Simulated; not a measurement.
**MoN, first-principles data**

MoN:
Space group P6/mmm (No. 191); a = b = 5.0215 Å, c = 3.1594 Å, α = β = 90.00°, γ = 120.00°

```tsv
atom	site	symmetry	x	y	z
Mo	3f	mmm	0.0000	0.5000	0.0000
N	1a	6/mmm	0.0000	0.0000	0.0000
N	2d	-6m2	0.3333	0.6667	0.5000
```

Space group P6/mmm (No. 191); conventional cell a = b = 5.0215 Å, c = 3.1594 Å, α = β = 90.00°, γ = 120.00°.

Method: PBEsol in a plane-wave PAW code. Structure relaxed to zero pressure with the same functional. Other levels are named where they apply.

**Cell and energy**

```json
{
 "volume_per_atom": "11.50 Å³",
 "density": "7.94 g/cm³",
 "Formation energy from the elements (no fitted shifts)": "44 kJ/mol of atoms"
}
```

**Electronic structure**

```json
{
 "electronic_character": "metallic (no gap)",
 "Density of states at the Fermi level": "0.78 states/eV per atom (mean over ±0.08 eV)"
}
```

**Mechanics**

```json
{
  "Bulk modulus (Birch–Murnaghan fit)": "283 GPa",
  "Pressure derivative B′": "4.4"
}
```

**Phonons**

```json
{
 "highest_zone_centre_frequency": "19.75 THz",
 "zone_centre_stability": "unstable, softest mode 316i cm⁻¹"
}
```

The cell is a constructed one: a structure type filled with these elements; neither database checked (COD, Materials Project) lists it. COD files the formula under space group No. 186, so this cell is another polymorph or a model. Whether it is the stable phase at ambient conditions was not checked. Symmetry was held in the PBEsol relaxation. The run is not spin-polarised. With an odd number of electrons in the cell and no spin polarisation, the count alone makes it a metal. As this level gives no gap, phonon frequencies hold no LO–TO term and depend on the k-mesh and smearing (Fermi–Dirac, 0.1 eV here). The references are the lowest solids computed at this level, not always the standard phases (solids in place of the gases). Spin–orbit coupling is left out wherever it is not named.

Potentials: the later of the program's two PAW sets.
